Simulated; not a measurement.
Mg2Sn:
```yaml
crystal:
  lattice:
    - [0.00000, 3.38033, 3.38033]
    - [3.38033, 0.00000, 3.38033]
    - [3.38033, 3.38033, 0.00000]
  atoms:
    - { symbol: Sn, position: [0.00000, 0.00000, 0.00000] }
    - { symbol: Mg, position: [0.25000, 0.25000, 0.25000] }
    - { symbol: Mg, position: [0.75000, 0.75000, 0.75000] }
```

Relaxed with r²SCAN. Special points in fractions of this cell's reciprocal vectors: Γ (0.000, 0.000, 0.000); X (0.500, 0.000, 0.500); U (0.625, 0.250, 0.625); K (0.375, 0.375, 0.750); L (0.500, 0.500, 0.500); W (0.500, 0.250, 0.750).

Problem. List the band energies nearest the valence-band maximum at these points for DFT-r²SCAN with spin–orbit coupling with PAW potentials.

Solution. In eV from the valence-band maximum; about four levels below and three above (degenerate sets whole), none deeper than 8.9 eV; points with the same levels are listed once.

```csv
k,below,above
Γ,0.00 0.00 0.00 0.00,1.87 1.87 2.25 2.25 2.25 2.25
X,-2.45 -2.45 -2.27 -2.27,0.04 0.04 0.26 0.26
U,-3.79 -3.79 -2.01 -2.01,0.53 0.53 2.80 2.80
L,-1.17 -1.17 -0.90 -0.90,0.99 0.99 2.32 2.32
W,-3.96 -3.96 -2.93 -2.93,2.78 2.78 3.21 3.21
```

Space group Fm-3m (fluorite or antifluorite type). The cell was relaxed with r²SCAN under the symmetry of its start; of distortions, only those at the zone centre were tested.

Potentials: the later of the program's two PAW sets.
